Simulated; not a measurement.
This cell of Cu (space group P6_3/mmc) is off equilibrium:

```
Cu
1.0
    2.44607     0.00000     0.00000
   -1.22303     2.11836     0.00000
    0.00000     0.00000     8.03617
Cu
4
Direct
  0.00000   0.00000   0.00000
  0.00000   0.00000   0.50000
  0.33333   0.66667   0.25000
  0.66667   0.33333   0.75000
```

All values below come from PBEsol (plane waves to 420 eV, PAW, scalar-relativistic). k mesh 21×21×6 (Γ-centred), Fermi-Dirac smearing 0.05 eV. Energies are smeared free energies. Stress and pressure are positive under compression. Cu is run without spin polarisation. Cu was relaxed with its symmetry unable to fall. This structure of Cu comes from the Materials Project and wasn't matched to a measured cell, so whether it has been observed is unchecked; the measured ambient cells at hand have space group No. 225.

Task: What is the stress tensor (GPa)?

Result: 
```
   17.3      0.0      0.0
    0.0     17.3      0.0
    0.0      0.0     17.1
```
The pressure, a third of the trace, is 17.2 GPa.

Task: It is the relaxed cell scaled evenly to V/V₀ = 0.920, atoms relaxed where free. What is its energy relative to the relaxed cell?

Result: 45 meV/atom.

(A scan under strain: stresses follow from slopes of the energy per volume, elastic moduli from its curvatures.)
